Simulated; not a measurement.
NbP4Si2:
```xyz
7
Lattice="3.5338 0.0000 0.0000 -1.7669 3.0604 0.0000 0.0000 0.0000 45.0000" Properties=species:S:1:pos:R:3 pbc="T T F"
P      0.0000     2.0402    17.7838
Si     1.7669     1.0201    18.7778
P      1.7669     1.0201    21.0119
Nb     0.0000     0.0000    22.5000
P      1.7669     1.0201    23.9881
Si     1.7669     1.0201    26.2222
P      0.0000     2.0402    27.2162
```
The layer is periodic in x and y and isolated along z.

Relaxed with PBE. Special points in fractions of this cell's reciprocal vectors: Γ (0.000, 0.000, 0.000); M (0.500, 0.000, 0.000); K (0.333, 0.333, 0.000).

**Question.** List the band energies nearest the Fermi level at these points for the unnamed program at the PBE level (PAW).

**Answer.** In eV from the Fermi level; about four levels below and three above (degenerate sets whole), none deeper than 8.9 eV; points with the same levels are listed once.

```json
[
 {"k": "Γ", "below": "-1.07 -1.07 -0.97 -0.57 -0.57", "above": "0.32 2.81 2.81"},
 {"k": "M", "below": "-1.88 -0.97 -0.36 -0.30", "above": "1.45 1.55 2.08"},
 {"k": "K", "below": "-3.04 -1.65 -1.57 -1.41", "above": "0.87 1.74 1.98"}
]
```

Space group P-6m2 (MA2Z4 (prismatic core, outer Z over the empty site)-type). The layer was typed in or built on a layer type; whether it exists free-standing was not checked. The PBE relaxation kept the symmetry of its start; its stability against distortions is not shown here. The workflow began spin-polarised and lost its moments. The cell computed holds one magnetic atom, so no antiferromagnetic order was within reach. Scalar-relativistic: spin–orbit coupling is off unless named, which matters more the heavier the elements.

Potentials: the later of the program's two PAW sets.
